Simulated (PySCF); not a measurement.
I2In+ (SMILES [I][In+][I]): values from several kinds of calculation

```
quantity                        value                    level  conditions
--------------------------  ---------  -----------------------  ----------
highest occupied level      -12.61 eV  B3LYP/def2-TZVPD, PySCF         [1]
highest occupied level      -11.75 eV    PBE/def2-TZVPD, PySCF         [2]
highest occupied level      -12.86 eV   PBE0/def2-TZVPD, PySCF         [2]
mean static polarisability  105 bohr³  B3LYP/def2-TZVPD, PySCF         [1]
mean static polarisability  107 bohr³    PBE/def2-TZVPD, PySCF         [2]
mean static polarisability  104 bohr³   PBE0/def2-TZVPD, PySCF         [2]
orbital gap                   3.75 eV  B3LYP/def2-TZVPD, PySCF         [1]
orbital gap                   2.40 eV    PBE/def2-TZVPD, PySCF         [2]
orbital gap                   4.24 eV   PBE0/def2-TZVPD, PySCF         [2]
```

[1] gas phase, geometry PBE-D3(BJ)/def2-SVP. [2] gas phase, geometry B3LYP-D3(BJ)/def2-SVP.

Read each number with its level of theory.
